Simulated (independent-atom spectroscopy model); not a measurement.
# X-ray reflectivity of BaTiO₃ / MgF₂ / Si

Model calculation of the specular X-ray reflectivity by Parratt recursion with Névot-Croce roughness and Henke factors; no beam divergence or background; θ is the grazing angle of incidence, not 2θ. Photon energy 8047.8 eV; layers from the top.

| layer | density (g/cm³) | thickness (nm) | roughness of its top (nm) |
| --- | --- | --- | --- |
| BaTiO₃ | 6.01 | 16.2 | 0.11 |
| MgF₂ | 2.83 | 9.1 | 0.49 |
| Si | 2.33 | substrate | 0.14 |

| θ (°) | log₁₀ R |
| --- | --- |
| 0.09 | -0.03 |
| 0.13 | -0.04 |
| 0.17 | -0.06 |
| 0.21 | -0.08 |
| 0.25 | -0.11 |
| 0.29 | -0.18 |
| 0.33 | -0.34 |
| 0.37 | -0.68 |
| 0.41 | -1.32 |
| 0.45 | -1.73 |
| 0.49 | -1.48 |
| 0.53 | -1.51 |
| 0.57 | -1.82 |
| 0.61 | -2.36 |
| 0.65 | -2.59 |
| 0.69 | -2.37 |
| 0.73 | -2.29 |
| 0.77 | -2.35 |
| 0.81 | -2.53 |
| 0.85 | -2.87 |
| 0.89 | -3.28 |
| 0.93 | -3.08 |
| 0.97 | -2.83 |
| 1.01 | -2.80 |
| 1.05 | -2.98 |
| 1.09 | -3.33 |
| 1.13 | -3.62 |
| 1.17 | -3.53 |
| 1.21 | -3.39 |
| 1.25 | -3.33 |
| 1.29 | -3.34 |
| 1.33 | -3.47 |
| 1.37 | -3.76 |
| 1.41 | -4.07 |
| 1.45 | -3.88 |
| 1.49 | -3.66 |
| 1.53 | -3.63 |
| 1.57 | -3.77 |
| 1.61 | -4.00 |
| 1.65 | -4.16 |

The reflectivity stays below one half from 0.33° on. Away from its ends the grid shows 5 minima deeper than 0.02 in log₁₀ R, and log₁₀ R is -4.2 at 1.65°.
